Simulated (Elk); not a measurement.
An Elk run on DyEr with settings drawn from a wide range, so not all are converged; totals and levels move with the basis, and no second program has checked them. All numbers below come from DFT, PBEsol, all-electron APW+lo, Dirac cores, scalar-relativistic bands in Elk 11.2.3 with local patches. Elk's input is in atomic units.

Command: `OMP_NUM_THREADS=1 elk` The run took 3.4 min on 1 thread of Arm Neoverse V1, with other jobs on the host, peak memory 0.08 GiB.

```
tasks
  0
  110
  115
  15

xctype
  22

rgkmax
  6

gmaxvr
  12

lmaxapw
  8

lmaxo
  6

lmaxi
  3

nrmtscf
  1

nempty
  6

epspot
  1e-05

epsengy
  0.0001

maxscl
  60

swidth
  0.0005

stype
  3

lradstp
  2

mixtype
  3

hmaxvr
  4

reducebf
  0.5

spinpol
  .true.

tforce
  .false.

sppath
  './'

avec
  6.83078946448 0.00000000000 0.00000000000
  -3.41539473224 5.91563720414 0.00000000000
  0.00000000000 0.00000000000 10.46762790587

atoms
  2
  'Dy.in'
  1
  0.666666666667 0.333333333333 0.500000000000   0.000 0.000 -0.500
  'Er.in'
  1
  0.333333333333 0.666666666667 0.000000000000   0.000 0.000 -0.500

ngridk
  7 7 4
```

Muffin-tin radii in the species files: Dy 2.38, Er 2.38 bohr.

Structure from Materials Project entry mp-1225278 (possibly hypothetical), not relaxed further.

What does the run give?

It did not converge (60 SCF iterations).
```
Warning(gndstate): failed to reach self-consistency after 60 loops
Warning(rhonorm): total charge density incorrect for s.c. loop 1
 Calculated :    136.1451479
 Required   :    134.0000000
```
